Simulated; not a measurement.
An input:

Input:
```yaml
crystal:
  lattice:
    - [-2.9281726712, 2.9281726712, 1.5676466081]
    - [2.9281726712, -2.9281726712, 1.5676466081]
    - [2.9281726712, 2.9281726712, -1.5676466081]
  atoms:
    - { symbol: Sn, position: [0.75, 0.25, 0.5] }
    - { symbol: Sn, position: [0.0, 0.0, 0.0] }
kpoints:
  mp_grid: { grid: [15, 15, 15] }
  band_path:
    path:
      - [[0.0, 0.0, 0.0], [0.0, 0.0, 0.5], [-0.5, 0.5, 0.5], [0.0, 0.0, 0.0], [0.3216544187, 0.3216544187, -0.3216544187]]  # Γ-X-M-Γ-Z
      - [[-0.3216544187, 0.6783455813, 0.3216544187], [-0.5, 0.5, 0.5]]  # Z_0-M
      - [[0.0, 0.0, 0.5], [0.25, 0.25, 0.25], [0.0, 0.5, 0.0], [0.0, 0.0, 0.0]]  # X-P-N-Γ
    npoints: 14
basis: { xc_grid: 2 }
hamiltonian:
  xc: pbesol
  pseudopotentials: { kind: paw }
scf:
  n_extra_bands: 8
  convergence: { dr2_threshold: 0.0000000001 }
  occupations: { method: gaussian, width: 0.1 }
checkpoint: { write: metal.run }
output:
  forces: true
  stress: true
  eigenvalues: true
  cutoff_correction: 700 eV
  dos:
    e_range: [-15.0, 12.0]
    de: 0.05
    nscf_kmesh: { grid: [22, 22, 22] }
    projected: { site_lists: { cell: [Sn] } }
```

Question: How many symmetry operations and irreducible k-points will the run report?

Answer: 16 operations, 288 of 3375 k-points.

Question: With a cutoff of 420 eV, how many plane waves at Γ?

Answer: 1037.

It took about 50 core-seconds (a rough figure) on shared server cores.

Space group I4_1/amd (β-Sn type). The PBEsol relaxation kept the symmetry of its start. Spin–orbit coupling is left out wherever it is not named.

Potentials: the later of the program's two PAW sets.

The program is a plane-wave DFT code.
